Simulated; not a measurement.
# How far is this PbO2 from the hull?

Computed with an electronic-structure code, DFT PBE, scalar-relativistic, plane waves, PAW. Settings: cutoff 420 eV, Γ-centred meshes spaced at most about 0.3 Å⁻¹, and about 0.25 Å⁻¹ or finer for metals (2π included), Gaussian smearing. No spin polarisation.

Formation energies are uncorrected and refer to the elements' standard structures at the same level (O₂ as a molecule).

These are static total energies at zero pressure. These runs have no spin–orbit coupling, which can matter for Pb.

The competitors are the elements and 5 reference phases of this chemical system (from databases or known types: Pb2O, Pb2O3, Pb3O4, PbO, PbO2), relaxed at the same level; other known phases may be missing.

The candidate was reached from: 3-, 6-connected net, changed on relaxing.

```yaml
crystal:
  lattice:
    - [2.71170, -2.73028, 0.00000]
    - [2.71170, 2.73028, 0.00000]
    - [0.00000, 0.00000, 5.38420]
  atoms:
    - { symbol: Pb, position: [0.00000, 0.00000, 0.00000] }
    - { symbol: Pb, position: [0.50000, 0.50000, 0.50000] }
    - { symbol: O, position: [0.52996, 0.97004, 0.25000] }
    - { symbol: O, position: [0.97004, 0.52996, 0.75000] }
    - { symbol: O, position: [0.47004, 0.02996, 0.75000] }
    - { symbol: O, position: [0.02996, 0.47004, 0.25000] }
```

Problem. Where does it stand against these competitors?

Solution. Not the lowest form: another structure of the same formula lies lower. Its formation energy is -0.686 eV/atom. The lowest competing phase at this composition is this:

| phase | space group | source | share of atoms | ΔE_f (eV/atom) |
| --- | --- | --- | --- | --- |
| PbO2 | P4_2/mnm (No. 136) | Materials Project | 1.0000 | -0.793 |

The candidate lies 107 meV/atom above this phase. The candidate matches no cell in the subsets of the Crystallography Open Database and the Materials Project at hand. It is metastable at best. Whether it is a true minimum wasn't tested by phonons.
